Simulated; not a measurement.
Input file for the program:

Input:
```yaml
crystal:
  lattice:
    - [1.8695763278, -5.4890687218, 0.0]
    - [1.8695763278, 5.4890687218, 0.0]
    - [0.0, 0.0, 4.6343071925]
  atoms:
    - { symbol: Y, position: [0.8616179234, 0.1383820766, 0.75] }
    - { symbol: Y, position: [0.1383820766, 0.8616179234, 0.25] }
    - { symbol: Au, position: [0.5875503323, 0.4124496677, 0.75] }
    - { symbol: Au, position: [0.4124496677, 0.5875503323, 0.25] }
kpoints:
  mp_grid: { grid: [12, 12, 9] }
  band_path:
    path:
      - [[0.0, 0.0, 0.0], [-0.5, 0.5, 0.0], [-0.2790020751, 0.7209979249, 0.0]]  # Γ-Y-C_0
      - [[0.2790020751, 0.2790020751, 0.0], [0.0, 0.0, 0.0], [0.0, 0.0, 0.5], [0.2790020751, 0.2790020751, 0.5]]  # Σ_0-Γ-Z-A_0
      - [[-0.2790020751, 0.7209979249, 0.5], [-0.5, 0.5, 0.5], [-0.5, 0.5, 0.0]]  # E_0-T-Y
      - [[0.0, 0.0, 0.0], [0.0, 0.5, 0.0], [0.0, 0.5, 0.5], [0.0, 0.0, 0.5], [-0.5, 0.5, 0.5]]  # Γ-S-R-Z-T
    npoints: 10
hamiltonian:
  xc: r2scan
  pseudopotentials: { kind: paw }
scf:
  n_extra_bands: 8
  convergence: { dr2_threshold: 0.0000000001 }
  occupations: { method: gaussian, width: 0.1 }
checkpoint: { write: metal.run }
output:
  forces: true
  stress: true
  eigenvalues: true
  cutoff_correction: 700 eV
  dos:
    e_range: [-15.0, 12.0]
    de: 0.05
    nscf_kmesh: { grid: [18, 18, 14] }
    projected: { site_lists: { cell: [Au, Y] } }
```

Output (shortened):

```
Pseudopotential: Y, paw, valence charge 11
Pseudopotential: Au, paw, valence charge 19
Functional definition: r2SCAN
Crystal: 4 atoms, lattice volume = 95.117 Å³
Basis set: ecut = 500 eV, 2431 PW (Γ), exchange–correlation on 180×180×144 points (64 copies of the dense FFT grid, shifted against one another)
Bands: 38, of which v1, the nominal top of the filled ones, is band 30 counted from 1 (29 counted from 0)
Symmetry: 8 space group operations
Space group: Cmcm (ITA 63), of the structure as read, at distance tolerance 4.6e-5 Å
k-points: 215 of 1296
SCF iter   1: F=—  HF=-34050.282522 eV  |F-HF|=—  |Δ(HF+E_count)|=         —  Δρ=9.37e-3  dr2=1.54e-1  dr2_τ=4.84e-2  ethr=1.77e-3  ⟨swp⟩=5.7  Hψ=28186  notcnv=0  defer=3
preconditioner: auto → Kerker (q_TF=auto, 2.527 Å⁻¹)
SCF iter   2: F=—  HF=-34050.341944 eV  |F-HF|=—  |Δ(HF+E_count)|=   5.94e-2  Δρ=4.45e-3  dr2=3.57e-2  dr2_τ=2.50e-3  ethr=2.56e-4  ⟨swp⟩=2.0  Hψ=13818  notcnv=0  defer=465
SCF iter   3: F=—  HF=-34050.340208 eV  |F-HF|=—  |Δ(HF+E_count)|=   1.74e-3  Δρ=1.98e-3  dr2=5.69e-3  dr2_τ=2.77e-4  ethr=5.95e-5  ⟨swp⟩=2.3  Hψ=10158  notcnv=0  defer=465
SCF iter   4: F=—  HF=-34050.340843 eV  |F-HF|=—  |Δ(HF+E_count)|=   6.35e-4  Δρ=5.40e-4  dr2=3.29e-4  dr2_τ=9.53e-6  ethr=9.48e-6  ⟨swp⟩=2.4  Hψ=12084  notcnv=0  defer=465
SCF iter   5: F=—  HF=-34050.341070 eV  |F-HF|=—  |Δ(HF+E_count)|=   2.27e-4  Δρ=1.72e-4  dr2=2.89e-5  dr2_τ=1.61e-6  ethr=5.49e-7  ⟨swp⟩=2.2  Hψ=12350  notcnv=0  defer=465
SCF iter   6: F=—  HF=-34050.341081 eV  |F-HF|=—  |Δ(HF+E_count)|=   1.14e-5  Δρ=5.66e-5  dr2=4.99e-6  dr2_τ=2.42e-7  ethr=4.82e-8  ⟨swp⟩=2.0  Hψ=10909  notcnv=0  defer=465
SCF iter   7: F=—  HF=-34050.341177 eV  |F-HF|=—  |Δ(HF+E_count)|=   9.62e-5  Δρ=1.75e-5  dr2=7.82e-7  dr2_τ=4.42e-8  ethr=8.31e-9  ⟨swp⟩=2.0  Hψ=11847  notcnv=0  defer=465
SCF iter   8: F=—  HF=-34050.341178 eV  |F-HF|=—  |Δ(HF+E_count)|=   2.60e-7  Δρ=6.37e-6  dr2=1.09e-7  dr2_τ=1.74e-9  ethr=1.30e-9  ⟨swp⟩=2.0  Hψ=10737  notcnv=0  defer=465
SCF iter  11: F=-34050.341178 eV  HF=-34050.341178 eV  |F-HF|=7.28e-12  |Δ(HF+E_count)|=  3.13e-10  Δρ=1.10e-7  dr2=1.15e-11  dr2_τ=1.26e-12  ethr=1.00e-12  ⟨swp⟩=10.1  Hψ=31996  notcnv=0
SCF 1 converged in 11 iterations: F = -34050.341178 eV  dr2 = 1.15e-11
NSCF: frozen V_eff on 114 k-points
NSCF: frozen V_eff on 728 k-points
SCF converged after 11 iterations
Free energy (F): -34050.341178 eV
Harris-Foulkes:  -34050.341178 eV  (|F-HF|=7.28e-12)
Internal energy: -34050.326194 eV  (E = F + TS)
E sigma→0 (E₀):  -34050.333686 eV
Entropy (-TS):   -0.014984 eV (-3.746 meV/atom)
Estimated correction to a cutoff of 700 eV: -0.006526 eV
Fermi energy:    14.224423 eV
--- Per-component energies (eV) ---
  E_band       = -884.417200
  E_kinetic    = 1819.254735
  E_local      = -6054.141686  (includes V_loc(G=0)·N_el)
  E_nonlocal   = 241.573728
  E_hartree    = 2475.149615
  E_xc         = -775.951821
  E_vxc        = -1064.888265  (∫ρ·V_xc dr)
  E_paw        = -25141.092652  (= ΣΔE_a)
  E_vpaw       = -844.360596  (= ΣTr[D̂ρ^β])
  E_aug_tail   = 0.001450  (compensation charges beyond the density's cutoff)
  E_vtau       = 67.844208  (kinetic-family band-sum trace: ∫τ·v_τ [+ j·A + Jᵃ·Aᵃ] dr)
  E_ewald      = -6614.459009
  E_core_change = -0.660554  (= ΣΔE_core)
  E_smearing   = -0.014984  (= −TS)
  E_closure    =  0.000000  (closes the sum)
  Σ components = -34050.341178   (vs F -34050.341178, Δ=0.00e0)
  [band-id]    e_kinetic+e_local+e_nonlocal+2·e_hartree+e_vxc+e_vpaw+e_augmentation_tail+e_vtau = -884.417195   (vs E_band -884.417200, Δ=5.02e-6)
--- Forces (eV/Å), atoms counted from 1 ---
  atom   1  Y      0.00000000     0.00004432     0.00000000
  atom   2  Y      0.00000000    -0.00004432     0.00000000
  atom   3  Au     0.00000000    -0.00006945     0.00000000
  atom   4  Au     0.00000000     0.00006945     0.00000000
  max |Σ_I F_I| component: 0.0 eV/Å
--- Stress (GPa, compression-positive) ---
       -0.002251       0.000000       0.000000
        0.000000       0.002573       0.000000
        0.000000       0.000000       0.000339
  P = ⅓ Tr σ = 0.0002 GPa (0.002 kbar)
--- Band table (eV; the first three rows and the last of 215) ---
  k-point 0: bands = ["-94.3185", "-94.3162", "-45.1519", "-45.1289", "-45.1094", "-45.1065", "-45.1018", "-45.1000", "-30.3207", "-30.2924", "-9.7475", "-9.7008", "-9.5764", "-9.5598", "-9.5404", "-9.5381", "6.3490", "8.0530", "8.1220", "8.3108", "8.4705", …
  k-point 1: bands = ["-94.3184", "-94.3162", "-45.1516", "-45.1305", "-45.1083", "-45.1063", "-45.1016", "-45.1002", "-30.3197", "-30.2931", "-9.7410", "-9.7016", "-9.5759", "-9.5690", "-9.5438", "-9.5422", "6.4699", "8.0115", "8.1855", "8.3429", "8.5347", …
  k-point 2: bands = ["-94.3182", "-94.3164", "-45.1507", "-45.1343", "-45.1059", "-45.1058", "-45.1012", "-45.1007", "-30.3167", "-30.2950", "-9.7225", "-9.7022", "-9.5934", "-9.5745", "-9.5605", "-9.5470", "6.8168", "8.0070", "8.2833", "8.4283", "8.6626", …
  k-point 214: bands = ["-94.3175", "-94.3171", "-45.1467", "-45.1432", "-45.1038", "-45.1027", "-45.1017", "-45.1009", "-30.3048", "-30.3036", "-9.7812", "-9.7752", "-9.5680", "-9.5574", "-9.5461", "-9.5446", "8.2031", "8.2118", "8.5597", "8.6524", "8.8612", …
```

Cost: roughly 2.7 core-minutes on shared cores.

The first step of the workflow began from a Materials Project structure, measured or hypothetical; the Crystallography Open Database copy checked does not list it. COD files the formula under space group No. 221, so this cell is another polymorph or a model. Its standing as an ambient phase is unchecked. The cell was relaxed with r²SCAN under the symmetry of its start; whether a distortion lowers the energy is not shown. The run is not spin-polarised. Scalar-relativistic: spin–orbit coupling is off unless named, which matters more the heavier the elements.

Potentials: the later of the program's two PAW sets.

The program is a plane-wave DFT code.
